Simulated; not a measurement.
Unnamed-code input:

Unnamed-code input:
```yaml
crystal:
  lattice:
    - [-2.123681078, 2.123681078, 5.2748645221]
    - [2.123681078, -2.123681078, 5.2748645221]
    - [2.123681078, 2.123681078, -5.2748645221]
  atoms:
    - { symbol: La, position: [0.0, 0.0, 0.0] }
    - { symbol: Ga, position: [0.619576311, 0.619576311, 0.0] }
    - { symbol: Ga, position: [0.380423689, 0.380423689, 0.0] }
    - { symbol: Ga, position: [0.75, 0.25, 0.5] }
    - { symbol: Cu, position: [0.25, 0.75, 0.5] }
kpoints:
  mp_grid: { grid: [14, 14, 14] }
  band_path:
    path:
      - [[0.0, 0.0, 0.0], [0.0, 0.0, 0.5], [0.25, 0.25, 0.25], [0.0, 0.5, 0.0], [0.0, 0.0, 0.0], [0.5, 0.5, -0.5], [0.290522477, 0.709477523, -0.290522477]]  # Γ-X-P-N-Γ-M-S
      - [[-0.290522477, 0.290522477, 0.290522477], [0.0, 0.0, 0.0]]  # S_0-Γ
      - [[0.0, 0.0, 0.5], [-0.0810449539, 0.0810449539, 0.5]]  # X-R
      - [[0.5, 0.5, -0.0810449539], [0.5, 0.5, -0.5]]  # G-M
    npoints: 12
hamiltonian:
  xc: r2scan
  pseudopotentials: { kind: paw }
scf:
  n_extra_bands: 10
  convergence: { dr2_threshold: 0.0000000001 }
  occupations: { method: gaussian, width: 0.1 }
checkpoint: { write: metal.run }
output:
  forces: true
  stress: true
  eigenvalues: true
  cutoff_correction: 700 eV
  dos:
    e_range: [-15.0, 12.0]
    de: 0.05
    nscf_kmesh: { grid: [21, 21, 21] }
    projected: { site_lists: { cell: [Cu, Ga, La] } }
```

Output (shortened):

```
basis.fft_grid_basis auto: the FFT boxes are laid along the combinations [[1, 0, 1], [0, 1, 1], [0, 0, 1]] of the cell's own vectors, 4.247, 4.247 and 6.070 Å …
La: projections on atomic orbitals take those of the free atom [Kr 4d10] 4f0 5s2 5p6 5d1 6s2, of charge +0.00 (hamiltonian.pseudopotentials.projection_atoms) …
Pseudopotentials: kind: paw
Pseudopotential: La, paw, valence charge 11
Pseudopotential: Ga, paw, valence charge 13
Pseudopotential: Cu, paw, valence charge 19
Functional definition: r2SCAN
Crystal: 5 atoms, lattice volume = 95.159 Å³
Basis set: ecut = 500 eV, 2395 PW (Γ), FFT grids on a1+a3, a2+a3, a3, exchange–correlation on 128×128×180 points (64 copies of the dense FFT grid, shifted against one another)
Bands: 45, of which v1, the nominal top of the filled ones, is band 35 counted from 1 (34 counted from 0)
Symmetry: 8 space group operations
Space group: I-4m2 (ITA 119), of the structure as read, at distance tolerance 4.6e-5 Å
k-points: 244 of 2744 (time reversal used)
PAW frozen core: La, regenerated for the run's functional
PAW frozen core: Ga, regenerated for the run's functional
PAW frozen core: Cu, regenerated for the run's functional
Initial wavefunctions: pseudopotential atomic-orbital guess
Eigensolver: davidson
Functional: x = r2scan, c = r2scan; τ floored in thin density (d = 2e-4 eV/Å³)
SCF iter   1: F=—  HF=-24269.656506 eV  |F-HF|=—  |Δ(HF+E_count)|=         —  Δρ=2.33e-2  dr2=4.39e-1  dr2_τ=9.44e-3  ethr=1.77e-3  ⟨swp⟩=5.8  Hψ=38571  notcnv=0
all-band conjugate gradients solve this SCF's bands
preconditioner: auto → Kerker (q_TF=auto, 2.586 Å⁻¹)
SCF iter   2: F=—  HF=-24269.714415 eV  |F-HF|=—  |Δ(HF+E_count)|=   5.79e-2  Δρ=1.65e-2  dr2=1.60e-1  dr2_τ=2.34e-3  ethr=6.37e-4  ⟨swp⟩=2.3  Hψ=23312  notcnv=0  defer=690
SCF iter   3: F=—  HF=-24269.676399 eV  |F-HF|=—  |Δ(HF+E_count)|=   3.80e-2  Δρ=7.35e-3  dr2=7.32e-2  dr2_τ=2.71e-4  ethr=2.31e-4  ⟨swp⟩=2.0  Hψ=20523  notcnv=0  defer=690
SCF iter   4: F=—  HF=-24269.665350 eV  |F-HF|=—  |Δ(HF+E_count)|=   1.10e-2  Δρ=2.26e-3  dr2=1.12e-2  dr2_τ=8.29e-5  ethr=1.06e-4  ⟨swp⟩=2.0  Hψ=14713  notcnv=0  defer=658
SCF iter   5: F=—  HF=-24269.663663 eV  |F-HF|=—  |Δ(HF+E_count)|=   1.69e-3  Δρ=1.65e-3  dr2=2.36e-3  dr2_τ=2.05e-5  ethr=1.62e-5  ⟨swp⟩=3.0  Hψ=18773  notcnv=0  defer=658
SCF iter   6: F=—  HF=-24269.663820 eV  |F-HF|=—  |Δ(HF+E_count)|=   1.57e-4  Δρ=4.47e-4  dr2=5.60e-4  dr2_τ=1.99e-6  ethr=3.43e-6  ⟨swp⟩=2.0  Hψ=14340  notcnv=0  defer=658
SCF iter   7: F=—  HF=-24269.663764 eV  |F-HF|=—  |Δ(HF+E_count)|=   5.54e-5  Δρ=2.91e-4  dr2=6.41e-5  dr2_τ=2.17e-7  ethr=8.11e-7  ⟨swp⟩=2.0  Hψ=17542  notcnv=0  defer=658
SCF iter   8: F=—  HF=-24269.663769 eV  |F-HF|=—  |Δ(HF+E_count)|=   4.83e-6  Δρ=9.29e-5  dr2=1.24e-5  dr2_τ=1.56e-7  ethr=9.29e-8  ⟨swp⟩=2.0  Hψ=16192  notcnv=0  defer=658
SCF iter  15: F=-24269.663765 eV  HF=-24269.663765 eV  |F-HF|=3.27e-11  |Δ(HF+E_count)|=  3.27e-11  Δρ=1.95e-7  dr2=3.73e-11  dr2_τ=3.64e-13  ethr=1.00e-12  ⟨swp⟩=4.0  Hψ=35994  notcnv=0
SCF 1 converged in 15 iterations: F = -24269.663765 eV  dr2 = 3.73e-11
NSCF: frozen V_eff on 112 k-points
NSCF: frozen V_eff on 726 k-points
SCF converged after 15 iterations
Free energy (F): -24269.663765 eV
Harris-Foulkes:  -24269.663765 eV  (|F-HF|=3.27e-11)
Internal energy: -24269.657183 eV  (E = F + TS)
E sigma→0 (E₀):  -24269.660474 eV
Entropy (-TS):   -0.006582 eV (-1.316 meV/atom)
Estimated correction to a cutoff of 700 eV: -0.005976 eV
Fermi energy:    12.221294 eV
--- Per-component energies (eV) ---
  E_band       = -537.052571
  E_kinetic    = 839.117110
  E_local      = -11399.955336  (includes V_loc(G=0)·N_el)
  E_nonlocal   = 1763.050357
  E_hartree    = 5258.948125
  E_xc         = -405.630858
  E_vxc        = -467.796675  (∫ρ·V_xc dr)
  E_paw        = -13120.130190  (= ΣΔE_a)
  E_vpaw       = -1816.518204  (= ΣTr[D̂ρ^β])
  E_aug_tail   = 0.000020  (compensation charges beyond the density's cutoff)
  E_vtau       = 27.153694  (kinetic-family band-sum trace: ∫τ·v_τ [+ j·A + Jᵃ·Aᵃ] dr)
  E_ewald      = -7202.864607
  E_core_change = -2.191805  (= ΣΔE_core)
  E_smearing   = -0.006582  (= −TS)
  E_closure    = 0.000000  (closes the sum)
  Σ components = -24269.663765   (vs F -24269.663765, Δ=0.00e0)
  [band-id]    e_kinetic+e_local+e_nonlocal+2·e_hartree+e_vxc+e_vpaw+e_augmentation_tail+e_vtau = -537.052784   (vs E_band -537.052571, Δ=-2.13e-4)
--- Forces (eV/Å), atoms counted from 1 ---
  atom   1  La     0.00000000     0.00000000     0.00000000
  atom   2  Ga     0.00000000     0.00000000    -0.00012598
  atom   3  Ga     0.00000000     0.00000000     0.00012598
  atom   4  Ga     0.00000000     0.00000000     0.00000000
  atom   5  Cu     0.00000000     0.00000000     0.00000000
  max |Σ_I F_I| component: 4.16e-17 eV/Å
--- Stress (GPa, compression-positive) ---
       -0.000187       0.000000       0.000000
        0.000000      -0.000187       0.000000
        0.000000       0.000000       0.001193
  P = ⅓ Tr σ = 0.0003 GPa (0.003 kbar)
  The stress holds the Pulay correction. Without it, at fixed plane waves, as pw.x and ABINIT print it: P = -0.0675 GPa
  The stress includes an estimate of the error left by incomplete SCF convergence (largest component 0.0000 GPa).
--- Band table (eV; the first three rows and the last of 244) ---
  k-point 0: bands = ["-104.4468", "-60.2674", "-60.2674", "-60.2628", "-21.5608", "-4.9973", "-4.7900", "-4.7900", "-3.2650", "-3.2650", "-3.2595", "-3.2425", "-3.2102", "-2.9864", "-2.8687", "-2.8687", "-2.8640", "-2.8604", "-2.8412", "-2.8008", "-2.7722", "-2.7722", "-2.6916", "1.5865", "6.7538", "6.9818", "8.9489", "8.9489", "9.1548", "9.3810", "9.5078", "10.1966", "10.1966", "11.6326", "12.1626", "13.4149", "13.4149", "14.6788", "14.6818", "14.6818", "14.6853", "15.0634", "15.4073", "15.5129", "15.5129"]
  k-point 1: bands = ["-104.4468", "-60.2674", "-60.2674", "-60.2628", "-21.5590", "-4.9920", "-4.8128", "-4.8039", "-3.2773", "-3.2737", "-3.2534", "-3.2247", "-3.2071", "-2.9878", "-2.8925", "-2.8753", "-2.8570", "-2.8508", "-2.8408", "-2.7982", "-2.7690", "-2.7653", "-2.6914", "1.6916", "6.6759", "7.0452", "8.9204", "8.9398", "9.0451", "9.3870", "9.5030", "9.8268", "10.2948", "11.5765", "12.7716", "12.8994", "13.5803", "14.6531", "14.6726", "14.6767", "14.6881", "15.0037", "15.1036", "15.5104", "15.5990"]
  k-point 2: bands = ["-104.4468", "-60.2674", "-60.2674", "-60.2628", "-21.5540", "-4.9784", "-4.8707", "-4.8425", "-3.2886", "-3.2854", "-3.2488", "-3.2030", "-3.1955", "-2.9952", "-2.9252", "-2.8800", "-2.8552", "-2.8507", "-2.8245", "-2.7978", "-2.7629", "-2.7512", "-2.6895", "1.9929", "6.4999", "7.1411", "8.6103", "8.8368", "8.9235", "9.4026", "9.4856", "9.5252", "10.4543", "11.4908", "11.9976", "13.8256", "13.9435", "14.5966", "14.6365", "14.6547", "14.6815", "14.8480", "15.2811", "15.2863", "15.7814"]
  k-point 243: bands = ["-104.4468", "-60.2674", "-60.2674", "-60.2628", "-21.5599", "-5.0624", "-4.7848", "-4.7848", "-3.2869", "-3.2506", "-3.2506", "-3.2039", "-3.1819", "-3.0762", "-2.9362", "-2.9362", "-2.8985", "-2.8716", "-2.8069", "-2.7766", "-2.7315", "-2.7315", "-2.6722", "2.6530", "3.9281", "8.6820", "8.8656", "8.8656", "8.9480", "9.1583", "10.5384", "10.5384", "10.9215", "12.0826", "13.8107", "13.9108", "13.9108", "14.0688", "14.1841", "14.4149", "14.4149", "14.6757", "14.9536", "14.9536", "15.1196"]
  band table: 45 of 45 bands, residual norms ≤ 1.0e-3 eV
```

Cost: about 8 core-minutes (a rough figure) on shared cores.

The workflow started from a Materials Project entry (that database holds measured and hypothetical structures alike); the Crystallography Open Database copy checked does not list it. COD files the formula under space group No. 107, so this cell is another polymorph or a model. With Ga and Cu taken as one species the cell has the higher symmetry I4/mmm, so it may be an ordered model of a mixed-site phase. Whether it is the stable phase at ambient conditions was not checked. The r²SCAN relaxation kept the symmetry of its start; its stability against distortions is not shown here. No spin polarisation was allowed. Axis ratios of metals converge slowly with the k-mesh, so a and c are less sure than the volume. Scalar-relativistic: spin–orbit coupling is off unless named, which matters more the heavier the elements.

Potentials: the later of the program's two PAW sets.

The unnamed code is a plane-wave DFT program.
